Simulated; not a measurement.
## How hard is it to compress?

A comparison from first-principles data. Bulk modulus and its pressure derivative give the pressure that a small compression needs; a soft, simple solid makes a sensitive pressure gauge, a stiff one a good anvil or seat.

The yardstick is MgO. Hydrostatic compression by 2 % of the volume (V₀/V = 1.0204), no change of phase.

### Data

Where the numbers come from: B₀, B₀′: LDA, Birch–Murnaghan fit of energy against volume; volume per atom: LDA, relaxed cell.

Model: linear estimate = B₀ × compression; P = (B₀/B₀′)[(V₀/V)^B₀′ − 1]; modulus under load = B₀ + B₀′P; relative pressure = P/P_ref.

```tsv
crystal	B₀ (GPa)	B₀′	V (Å³/atom)	linear estimate (GPa)	Murnaghan pressure (GPa)	modulus there (GPa)	pressure (relative)
BaCu4As2 (R-3m, hR7)	95.2	4.8	16.76	1.9	2.019	105	0.56
In2GaAs3 (I-4m2, tI12)	63.7	4.7	25.50	1.3	1.349	70.0	0.37
NbAs (I4₁md)	183	4.3	16.83	3.7	3.861	200	1.07
ZnSnAs2 (chalcopyrite)	66.0	4.7	24.26	1.3	1.398	72.6	0.39
IrAs3 (Im-3, cI32)	150	4.8	18.74	3.0	3.181	165	0.88
Ga2BiAs (P-4m2, tP4)	56.3	4.7	26.11	1.1	1.193	61.9	0.33
Ta5As4 (I4/m, tI18)	143	4.5	17.66	2.9	3.023	157	0.83
Ba2As (I4/mmm, tI12)	30.8	4.8	34.11	0.62	0.6531	33.9	0.180
RuS2 (Pa-3)	208	4.8	14.24	4.2	4.411	229	1.22
MgO (rock salt), reference	172	4.2	8.99	3.4	3.625	187	1.00
PtSb2 (Pa-3)	127	5.2	22.06	2.5	2.704	141	0.75
Ga4BiAs3 (Amm2, oS16)	63.4	4.7	24.05	1.3	1.343	69.7	0.37
```

Runs started from generated or typed cells of the structure named: NbAs; MgO. Whether these are the forms stable at ambient conditions was not checked: BaCu4As2 (R-3m, hR7); IrAs3 (Im-3, cI32); Ta5As4 (I4/m, tI18); Ba2As (I4/mmm, tI12). No claim is made that these are known or stable phases: In2GaAs3 (I-4m2, tI12); Ga2BiAs (P-4m2, tP4); Ga4BiAs3 (Amm2, oS16). Spin–orbit coupling is left out unless named.

### Worked example

The steps for RuS2:

linear estimate: 208 × 2/100 = 4.2 GPa; P = (208/4.8) × (1.0204^4.8 − 1) = 4.411 GPa; modulus there: 208 + 4.8 × 4.411 = 229 GPa; relative pressure: 4.411/3.625 = 1.22.

### Result

Ranking by relative pressure, highest first: RuS2 (1.22 ± 0.12) ≈ NbAs (1.07 ± 0.11) ≈ MgO (1.00 ± 0.10) ≈ IrAs3 (Im-3, cI32) (0.88 ± 0.088) ≈ Ta5As4 (I4/m, tI18) (0.83 ± 0.083) ≈ PtSb2 (0.75 ± 0.075), BaCu4As2 (R-3m, hR7) (0.56 ± 0.056), ZnSnAs2 (0.39 ± 0.039) ≈ In2GaAs3 (I-4m2, tI12) (0.37 ± 0.037) ≈ Ga4BiAs3 (Amm2, oS16) (0.37 ± 0.037) ≈ Ga2BiAs (P-4m2, tP4) (0.33 ± 0.033), Ba2As (I4/mmm, tI12) (0.180 ± 0.018). The ± follows from allowances picked for this note (B₀ 10 %, B₀′ 0.4), carried to first order and added in quadrature, each row's own inputs moving alone; ≈ joins neighbours closer than their two ± added in quadrature.

B₀ falls with volume per atom in these rows (rank correlation −0.87 over 12 rows). The usual reason: a modulus is an energy per volume, so compact lattices are stiff.

### Caveats

B₀′ is the least certain number of such a fit, often by half a unit. Where several phases of a formula are at hand, those over 0.1 eV/atom above the lowest were not drawn (by r²SCAN where it compared them, else by the largest value; a layered or molecular lowest phase counts only with a dispersion term); other phases could lie lower still. The rows are a sample and no shortlist: familiar crystals first, some related and some not, whatever their agreement with measurement; tables with many equal figures were not kept. Limits of the draw: no layered crystals, B₀′ of 2 to 8; no unfamiliar magnets, and cubic perovskites only if shown or known to be stable. As a rule kept out of such tables: 4f compounds, open-shell compounds run without a Hubbard term, cells found unstable in the tests at hand, cells close to a higher symmetry, and runs set to a pressure or over 12 % in volume from the crystal's fullest run.
